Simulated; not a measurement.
# Does relaxation matter for the field gradients of LiH with Sr replacing Li?

Start: a supercell of LiH (rock salt type, Fm-3m) built from an entry of the Crystallography Open Database (COD), with all atoms left at the host's positions.

```cif
data_structure
_symmetry_space_group_name_H-M 'P 1'
_symmetry_Int_Tables_number 1
_cell_length_a 8.6412
_cell_length_b 8.6412
_cell_length_c 8.6412
_cell_angle_alpha 60.000
_cell_angle_beta 60.000
_cell_angle_gamma 60.000
_cell_volume 456.25
loop_
_atom_site_label
_atom_site_type_symbol
_atom_site_fract_x
_atom_site_fract_y
_atom_site_fract_z
_atom_site_occupancy
Sr1 Sr 0.00000 0.00000 0.00000 1
Li2 Li 0.00000 0.00000 0.33333 1
Li3 Li 0.00000 0.00000 0.66667 1
Li4 Li 0.00000 0.33333 0.00000 1
Li5 Li 0.00000 0.33333 0.33333 1
Li6 Li 0.00000 0.33333 0.66667 1
Li7 Li 0.00000 0.66667 0.00000 1
Li8 Li 0.00000 0.66667 0.33333 1
Li9 Li 0.00000 0.66667 0.66667 1
Li10 Li 0.33333 0.00000 0.00000 1
Li11 Li 0.33333 0.00000 0.33333 1
Li12 Li 0.33333 0.00000 0.66667 1
Li13 Li 0.33333 0.33333 0.00000 1
Li14 Li 0.33333 0.33333 0.33333 1
Li15 Li 0.33333 0.33333 0.66667 1
Li16 Li 0.33333 0.66667 0.00000 1
Li17 Li 0.33333 0.66667 0.33333 1
Li18 Li 0.33333 0.66667 0.66667 1
Li19 Li 0.66667 0.00000 0.00000 1
Li20 Li 0.66667 0.00000 0.33333 1
Li21 Li 0.66667 0.00000 0.66667 1
Li22 Li 0.66667 0.33333 0.00000 1
Li23 Li 0.66667 0.33333 0.33333 1
Li24 Li 0.66667 0.33333 0.66667 1
Li25 Li 0.66667 0.66667 0.00000 1
Li26 Li 0.66667 0.66667 0.33333 1
Li27 Li 0.66667 0.66667 0.66667 1
H28 H 0.16667 0.16667 0.16667 1
H29 H 0.16667 0.16667 0.50000 1
H30 H 0.16667 0.16667 0.83333 1
H31 H 0.16667 0.50000 0.16667 1
H32 H 0.16667 0.50000 0.50000 1
H33 H 0.16667 0.50000 0.83333 1
H34 H 0.16667 0.83333 0.16667 1
H35 H 0.16667 0.83333 0.50000 1
H36 H 0.16667 0.83333 0.83333 1
H37 H 0.50000 0.16667 0.16667 1
H38 H 0.50000 0.16667 0.50000 1
H39 H 0.50000 0.16667 0.83333 1
H40 H 0.50000 0.50000 0.16667 1
H41 H 0.50000 0.50000 0.50000 1
H42 H 0.50000 0.50000 0.83333 1
H43 H 0.50000 0.83333 0.16667 1
H44 H 0.50000 0.83333 0.50000 1
H45 H 0.50000 0.83333 0.83333 1
H46 H 0.83333 0.16667 0.16667 1
H47 H 0.83333 0.16667 0.50000 1
H48 H 0.83333 0.16667 0.83333 1
H49 H 0.83333 0.50000 0.16667 1
H50 H 0.83333 0.50000 0.50000 1
H51 H 0.83333 0.50000 0.83333 1
H52 H 0.83333 0.83333 0.16667 1
H53 H 0.83333 0.83333 0.50000 1
H54 H 0.83333 0.83333 0.83333 1
```

Atoms are numbered from 1 in the order listed; like atoms form one site, named after its first atom.

Level of theory: DFT, PBE, plane waves and PAW, scalar-relativistic, 420 eV cutoff, Γ-centred 3×3×3 k-points, Fermi–Dirac smearing 0.01 eV, cell charge +1.

The largest force at the start is 1.7 eV/Å. Relaxing the ions at fixed cell moves them by 0.241 Å at most (atom 30, H) and 0.110 Å rms.

```json
{"site": "Sr", "atom": "1", "moved (Å)": "0.000", "first shell before": "6 H at 2.04 Å", "first shell after": "6 H at 2.28 Å", "V_zz before (10²¹ V/m²)": "0.00", "η before": "–"}
{"site": "Li2", "atom": "2", "moved (Å)": "0.150", "first shell before": "6 H at 2.04 Å", "first shell after": "6 H at 1.94–2.15 Å", "V_zz before (10²¹ V/m²)": "0.083", "η before": "0.03"}
{"site": "Li15", "atom": "15", "moved (Å)": "0.034", "first shell before": "6 H at 2.04 Å", "first shell after": "6 H at 1.83–2.03 Å", "V_zz before (10²¹ V/m²)": "0.016", "η before": "0.00"}
{"site": "H28", "atom": "28", "moved (Å)": "0.045", "first shell before": "6 Li at 2.04 Å", "first shell after": "6 Li at 2.02–2.08 Å", "V_zz before (10²¹ V/m²)": "<0.005", "η before": "–"}
{"site": "H30", "atom": "30", "moved (Å)": "0.241", "first shell before": "5 Li at 2.04 Å, 1 Sr at 2.04 Å", "first shell after": "5 Li at 1.83–2.15 Å, 1 Sr at 2.28 Å", "V_zz before (10²¹ V/m²)": "0.37", "η before": "0.00"}
{"site": "H32", "atom": "32", "moved (Å)": "0.006", "first shell before": "6 Li at 2.04 Å", "first shell after": "6 Li at 1.94–2.03 Å", "V_zz before (10²¹ V/m²)": "0.005", "η before": "0.53"}
```

(1) How do the gradients change?

Answers

(1) 

| site | atom | V_zz after | η after | change of V_zz |
| --- | --- | --- | --- | --- |
| Sr | 1 | 0.00 | – | 0.00 |
| Li2 | 2 | 0.096 | 0.50 | +0.01 |
| Li15 | 15 | -0.056 | 0.00 | -0.07 |
| H28 | 28 | -0.041 | 0.00 | -0.04 |
| H30 | 30 | 0.33 | 0.00 | -0.04 |
| H32 | 32 | 0.047 | 0.10 | – |

The largest change of V_zz along a kept axis is on Li15, from 0.016 to -0.056. On H32 the largest principal value lies along another axis in the second run, so the two V_zz can't be compared directly. Other sites with |V_zz| of 0.02 or less aren't listed.

The defect repeats with the cell of 54 atoms, so it feels its images: sites between two images don't show the values beside a lone defect, and zeros or small values of η there can come from the images' arrangement. A uniform background compensates the cell's charge. Without spin–orbit coupling (the program notes it for Sr) the gradients can shift by some per cent, and by up to a factor of two, as the program warns. With these PAW files V_zz is typically within 2 to 3 % of all-electron values, but misses above 10 % occur on Li.
Before: The cell keeps the host's lattice, where the PBE pressure is 5 GPa (in a charged cell this depends on the convention for the mean potential). The neighbours have not yet relaxed around the defect (largest force 1.7 eV/Å), so a real crystal will differ.
After: The relaxation keeps the site symmetry m-3m of the start, so the impurity can't leave its site; a start off the site could end lower.

Time and hardware: of two timed runs behind this (inputs of 54 atoms), the shorter took 24 s of wall time and the longer 56 s, on one thread of Arm Neoverse V2. Launch command: `dft run input.yaml --threads 1 --pin off --max-ram 2560MiB --backend cpu --events-out ev --progress --plain --runs-dir out`. The machines were shared with other jobs. The program was a development build.
